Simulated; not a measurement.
CaClF (space group P4/nmm)

```
CELL_PARAMETERS angstrom
      3.78050     0.00000     0.00000
      0.00000     3.78050     0.00000
      0.00000     0.00000     6.63536
ATOMIC_POSITIONS crystal
  Ca 0.00000 0.50000 0.80365
  Ca 0.50000 0.00000 0.19635
  Cl 0.50000 0.00000 0.64269
  Cl 0.00000 0.50000 0.35731
  F  0.50000 0.50000 0.00000
  F  0.00000 0.00000 0.00000
```

The atoms are displaced by Q × the pattern below (from a DFPT mode at Γ, largest move 1; Q in Å), at fixed cell.

```
atom      x      y       z
----  -----  -----  ------
F5    0.000  0.000  -1.000
F6    0.000  0.000   1.000
```

Atoms not listed stay in place.

Method: LDA (plane waves to 420 eV, PAW, scalar-relativistic). k mesh 9×9×5 (Γ-centred), Fermi-Dirac smearing 0.05 eV. The energy includes the smearing's −TS. CaClF was relaxed with its symmetry unable to fall. ΔE is measured from the undisplaced structure.

| Q (Å) | ΔE (eV/cell) |
|---|---|
| -0.100 | 0.0501 |
| -0.067 | 0.0222 |
| -0.033 | 0.0055 |
| 0.000 | 0.0000 |
| 0.033 | 0.0055 |
| 0.067 | 0.0222 |
| 0.100 | 0.0501 |

Problem. Which DFPT wavenumber at Γ belongs to this mode?
(A) 202 cm⁻¹
(B) 351 cm⁻¹
(C) 267 cm⁻¹
(D) 155 cm⁻¹

Solution. C, 267 cm⁻¹. The curvature of the scan gives 267 cm⁻¹

(For displaced atoms, the force is minus the slope of the energy, and its curvature is a force constant, which sets phonon frequencies.)
